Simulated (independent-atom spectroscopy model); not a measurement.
**Ion backscattering of YFe₁₀Re₂**

Material: YFe₁₀Re₂, density 9.876 g/cm³ (from a DFT-relaxed cell). Simulated ion backscattering from a thin film (Rutherford cross sections with L'Ecuyer screening, mean atomic weights, no energy loss or resonances); ideal resolution, and atoms about as light as the ion give no peak.

Conditions: 2 MeV ⁴He ions, scattering angle 160°.

```
energy (keV)  assignment  relative intensity  kinematic factor  cross section (b/sr)
        1514          Fe                60.3            0.7569                 0.919
        1679           Y                13.6            0.8396                  2.07
        1840          Re               100.0            0.9200                  7.62
```
